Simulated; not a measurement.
Al2Pt (fluorite or antifluorite type, Fm-3m) is relaxed with plane-wave PAW PBE. What lattice parameters of the conventional cell result?

a = 5.946 Å.

The PBE relaxation kept the symmetry of its start; phonons on a q-mesh show no instability. No spin polarisation was allowed. Scalar-relativistic: spin–orbit coupling is off unless named, which matters more the heavier the elements.

Potentials: the later of the program's two PAW sets.
